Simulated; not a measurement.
**HoSe and its competing phases**

The calculation used an electronic-structure code, DFT PBE, scalar-relativistic, plane waves, PAW, and for the lanthanide a 4f-in-core norm-conserving potential. No spin polarisation.

Energies over the elements count from the elements' standard structures at the same level, with no fitted energy shifts.

Temperature and zero-point effects are left out. The k mesh leaves some 4 meV/atom of noise in the energy of each metallic cell. In Fm-3m an odd number of valence electrons (the lanthanide is held trivalent, its 4f shell in the core) allows no gap without spin; another valence of the lanthanide, a larger cell or a magnetic state could open one. The reference form of Se is held partly by dispersion forces, which this level lacks.

The competitors are the elements and 2 reference phases of this chemical system (from databases or known types: Ho2Se3, HoSe), relaxed at the same level; other known phases may be missing.

The candidate was reached from: TiAs type (P6_3/mmc).

```cif
data_structure
_symmetry_space_group_name_H-M 'P 1'
_symmetry_Int_Tables_number 1
_cell_length_a 3.9705
_cell_length_b 3.9705
_cell_length_c 13.8511
_cell_angle_alpha 90.000
_cell_angle_beta 90.000
_cell_angle_gamma 120.000
_cell_volume 189.10
loop_
_atom_site_label
_atom_site_type_symbol
_atom_site_fract_x
_atom_site_fract_y
_atom_site_fract_z
_atom_site_occupancy
Ho1 Ho 0.33333 0.66667 0.11671 1
Ho2 Ho 0.66667 0.33333 0.61671 1
Ho3 Ho 0.33333 0.66667 0.38329 1
Ho4 Ho 0.66667 0.33333 0.88329 1
Se1 Se 0.00000 0.00000 0.00000 1
Se2 Se 0.00000 0.00000 0.50000 1
Se3 Se 0.33333 0.66667 0.75000 1
Se4 Se 0.66667 0.33333 0.25000 1
```

Task: Where does it stand against these competitors?

Result: Stable against them. Its formation energy is -1.742 eV/atom. The lowest competing phase at this composition is this:

| phase | space group | source | share of atoms | ΔE_f (eV/atom) |
| --- | --- | --- | --- | --- |
| HoSe | Fm-3m (No. 225) | COD | 1.0000 | -1.730 |

The candidate lies 12 meV/atom below this phase. The candidate matches no cell in the subsets of the Crystallography Open Database and the Materials Project at hand. So it is stable against the phases compared, though an unlisted phase or errors of the functional could undo that. Phonons aren't part of this comparison.

The lanthanide is trivalent by construction, without f bands, f moments or other valences. The reference runs of the other elements, and any phases without the lanthanide, used 420 eV, which shifts energies against them by under 10 meV/atom. The lanthanide's reference is the lowest of its hcp, dhcp and fcc cells.
